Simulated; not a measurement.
**Bi₂S₃ at a changed volume: Coordination and ²⁰⁹Bi quadrupole coupling**

Cell: a structure deposited in the COD, relaxed with PBE at fixed cell and then changed (volume scaled by 0.96, ions relaxed).

```cif
data_Bi2S3
_symmetry_space_group_name_H-M 'Pnma'
_symmetry_Int_Tables_number 62
_cell_length_a 11.1917
_cell_length_b 3.9400
_cell_length_c 11.0417
_cell_angle_alpha 90.000
_cell_angle_beta 90.000
_cell_angle_gamma 90.000
loop_
_atom_site_label
_atom_site_type_symbol
_atom_site_symmetry_multiplicity
_atom_site_Wyckoff_symbol
_atom_site_fract_x
_atom_site_fract_y
_atom_site_fract_z
Bi1 Bi 4 c 0.4921 0.2500 0.3246
Bi5 Bi 4 c 0.3342 0.7500 0.0315
S9 S 4 c 0.2816 0.2500 0.1954
S13 S 4 c 0.5497 0.7500 0.1297
S17 S 4 c 0.3767 0.7500 0.4442
```

One atom of each set is listed.

Method: Kohn–Sham DFT, PBE, plane waves and PAW, scalar-relativistic, 420 eV cutoff, Γ-centred 3×7×3 k-points, Fermi–Dirac smearing 0.02 eV.

Q(²⁰⁹Bi) = -516.0 mb.

**Question.** Order the Bi environments from the weakest to the strongest quadrupole coupling.
A. Bi1: 7 S at 2.70–3.25 Å
B. Bi5: 7 S at 2.64–3.22 Å

**Answer.** A (58.2 MHz, η = 0.76), B (197 MHz, η = 0.12).

Spin–orbit coupling is left out, which by the program's warning shifts gradients at and beside heavy atoms such as Bi by some per cent, and by up to a factor of two. Newer work puts Q(²⁰⁹Bi) near −420 mb, which would lower these couplings by about a fifth.

Time and hardware: the run behind this (20 atoms in its input) took 4.9 min of wall time on 2 threads of Intel Xeon at 2.5 GHz (Skylake/Cascade Lake), with a peak memory of 1.5 GiB. Command: `dft run input.yaml --threads 2 --pin off --max-ram 5120MiB --backend cpu --events-out ev --progress --plain --runs-dir out`. The host was shared with other jobs. The program was a development build.
